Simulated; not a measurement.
**Convex hull of La–F**

All numbers below come from an electronic-structure code, DFT PBE, scalar-relativistic, plane waves, PAW. Settings: cutoff 420 eV, Γ-centred meshes spaced at most about 0.3 Å⁻¹, and about 0.25 Å⁻¹ or finer for metals (2π included), Gaussian smearing. No spin polarisation.

The zero of energy is the elements' standard structures at the same level (F₂ as a molecule); no fitted shifts are applied.

These are static total energies at zero pressure. Kohn–Sham gaps at this level usually fall short of measured ones. In LaF4 Im-3m an odd number of electrons in the primitive cell allows no gap without spin; a larger cell or a magnetic state could open one. A magnetic state wasn't ruled out in cells without spin, among them LaF4 Im-3m.

Database cells and invented structures were relaxed alike (other known phases may be missing); the table has the lowest at each composition (cells that fell apart into unbonded atoms are left out).

```
phase    lowest structure                                        reached from  V (Å³/atom)  ΔE_f (eV/atom)  above hull (eV/atom)  gap on mesh (eV)
 La3F     Pm-3m (No. 221)                                   AlF3 type (Pm-3m)         34.4          -0.701                 0.679              0.00
  LaF  P6_3/mmc (No. 194)                                 BaO type (P6_3/mmc)         20.2          -2.379                 0.380              0.00
 LaF2      R-3m (No. 166)  a relaxed cell, shaken at random and relaxed again         17.2          -3.538                 0.141              0.20
 LaF3     P-3c1 (No. 165)                            a Materials Project cell         14.1          -4.139                 0.000              6.09
 LaF4     Im-3m (No. 229)              SiF4 type (I-43m), changed on relaxing         17.6          -3.129                 0.182              0.00
```

On the hull of the phases computed: LaF3.

LaF2 in this cell would release 141 meV/atom by parting into 11.1 % La + 88.9 % LaF3 (shares of atoms). LaF4 in this cell would release 182 meV/atom by parting into 20.0 % F₂ gas + 80.0 % LaF3 (shares of atoms). LaF in this cell would release 0.38 eV/atom by parting into 33.3 % La + 66.7 % LaF3 (shares of atoms). Some candidate types were left out of the draw beforehand, so a known form may be missing.
